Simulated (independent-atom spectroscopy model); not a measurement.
Calculated thin-foil intensities (RBEB ionisation, xraylib yields and rates) for an ideal detector. Only a fixed set of main lines is modelled (Kα, Kβ; from Sc Lℓ, Lη, Lα, Lβ1-4,6,15, Lγ1-3; from Gd Mα and Mβ, which are rough), and Siegbahn partners within 80 eV are merged at their weighted mean. Lines under 0.5 % are left out. Conditions: 200 keV beam, spectrum up to 20 keV.

Q: Every element of the compound shows at least one peak. Which elements are present, and in what ratio?

```
energy (keV)  relative intensity
       0.525               100.0
       0.811                 4.8
       0.831                 1.1
       0.929                77.7
       0.949                20.0
       1.022                 3.9
       1.582                 3.3
       1.649                 1.2
       1.806                81.6
       1.872                35.1
       1.943                 4.9
       2.196                0.62
       8.041                74.2
       8.905                 9.9
      14.142                47.7
      15.832                 7.5
      16.085                0.97
```

In this model the signal per atom, relative to the largest, is 0.490 for the peak at 0.525, 0.951 for the peak at 0.929, 1.00 for the peak at 1.806.

A: Sr₂Cu₂O₅. Assignments: 0.525 O Kα1,2, 0.811 Cu Lℓ, 0.831 Cu Lη, 0.929 Cu Lα1,2, 0.949 Cu Lβ1, 1.022 Cu Lβ3,4, 1.582 Sr Lℓ, 1.649 Sr Lη, 1.806 Sr Lα1,2, 1.872 Sr Lβ1, 1.943 Sr Lβ3,4, 2.196 Sr Lγ2,3, 8.041 Cu Kα1,2, 8.905 Cu Kβ1,3, 14.142 Sr Kα1,2, 15.832 Sr Kβ1,3, 16.085 Sr Kβ2. Intensity over signal per atom gives O 100.0/0.490 ≈ 200, Cu 77.7/0.951 ≈ 82, Sr 81.6/1.00 ≈ 82, in the ratio 5 : 2 : 2.
